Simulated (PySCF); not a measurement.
## Data sheet of CH8InP (SMILES P.[CH3][InH2])

**Molecular properties.** Dipole moment: 3.41 D (HF/def2-TZVP, PySCF) [1]. Dipole moment: 3.25 D (PBE/def2-TZVP, PySCF) [1]. Highest occupied level: -9.71 eV (HF/def2-TZVP, PySCF) [1]. Highest occupied level: -5.93 eV (PBE/def2-TZVP, PySCF) [1]. Mean static polarisability: 77.5 bohr³ (HF/def2-TZVP, PySCF) [1]. Mean static polarisability: 87.4 bohr³ (PBE/def2-TZVP, PySCF) [1]. Orbital gap: 11.56 eV (HF/def2-TZVP, PySCF) [1]. Orbital gap: 4.80 eV (PBE/def2-TZVP, PySCF) [1].

[1] gas phase, geometry B3LYP-D3(BJ)/def2-SVP.

Levels differ between rows, so values are not all on one footing.
